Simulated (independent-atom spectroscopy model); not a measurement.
# X-ray reflectivity of MoS₂ / Si

Model calculation of the specular X-ray reflectivity by Parratt recursion with Névot-Croce roughness and Henke factors; no beam divergence or background; θ is the grazing angle of incidence, not 2θ. Photon energy 8047.8 eV; layers from the top.

```tsv
layer	density (g/cm³)	thickness (nm)	roughness of its top (nm)
MoS₂	4.64	2.79	0.29
Si	2.33	substrate	0.3
```

(θ (°), log₁₀ R): (0.100, -0.02), (0.150, -0.03), (0.200, -0.05), (0.250, -0.67), (0.300, -1.06), (0.350, -1.31), (0.400, -1.51), (0.450, -1.67), (0.500, -1.82), (0.550, -1.95), (0.600, -2.08), (0.650, -2.20), (0.700, -2.32), (0.750, -2.43), (0.800, -2.55), (0.850, -2.66), (0.900, -2.78), (0.950, -2.90), (1.000, -3.02), (1.050, -3.15), (1.100, -3.28), (1.150, -3.41), (1.200, -3.55), (1.250, -3.70), (1.300, -3.86), (1.350, -4.02), (1.400, -4.19), (1.450, -4.36), (1.500, -4.53), (1.550, -4.68), (1.600, -4.79), (1.650, -4.85), (1.700, -4.86), (1.750, -4.84), (1.800, -4.80), (1.850, -4.77), (1.900, -4.74), (1.950, -4.72), (2.000, -4.70), (2.050, -4.70)

The reflectivity stays below one half from 0.25° on. Away from its ends the grid shows 1 minimum deeper than 0.02 in log₁₀ R, and log₁₀ R is -4.7 at 2.05°.
